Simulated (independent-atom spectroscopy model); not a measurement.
# X-ray reflectivity of Nb₂O₅ / Si

Model calculation of the specular X-ray reflectivity by Parratt recursion with Névot-Croce roughness and Henke factors; no beam divergence or background; θ is the grazing angle of incidence, not 2θ. Photon energy 6930.3 eV; layers from the top.

| layer | density (g/cm³) | thickness (nm) | roughness of its top (nm) |
| --- | --- | --- | --- |
| Nb₂O₅ | 4.41 | 3.19 | 0.87 |
| Si | 2.33 | substrate | 0.83 |

```csv
θ (°),log₁₀ R
0.1,-0.02
0.15,-0.03
0.2,-0.04
0.25,-0.10
0.3,-0.75
0.35,-1.08
0.4,-1.32
0.45,-1.51
0.5,-1.69
0.55,-1.85
0.6,-2.00
0.65,-2.14
0.7,-2.29
0.75,-2.43
0.8,-2.58
0.85,-2.73
0.9,-2.88
0.95,-3.03
1,-3.19
1.05,-3.35
1.1,-3.52
1.15,-3.70
1.2,-3.88
1.25,-4.08
1.3,-4.28
1.35,-4.49
1.4,-4.72
1.45,-4.95
1.5,-5.20
1.55,-5.44
1.6,-5.66
1.65,-5.83
1.7,-5.94
1.75,-6.00
1.8,-6.03
1.85,-6.06
1.9,-6.09
1.95,-6.13
2,-6.18
2.05,-6.25
2.1,-6.33
2.15,-6.42
2.2,-6.52
2.25,-6.63
2.3,-6.75
2.35,-6.88
2.4,-7.02
2.45,-7.17
2.5,-7.33
2.55,-7.49
```

The reflectivity stays below one half from 0.3° on. Away from its ends the grid shows no minima deeper than 0.02 in log₁₀ R, and log₁₀ R is -7.5 at 2.55°.
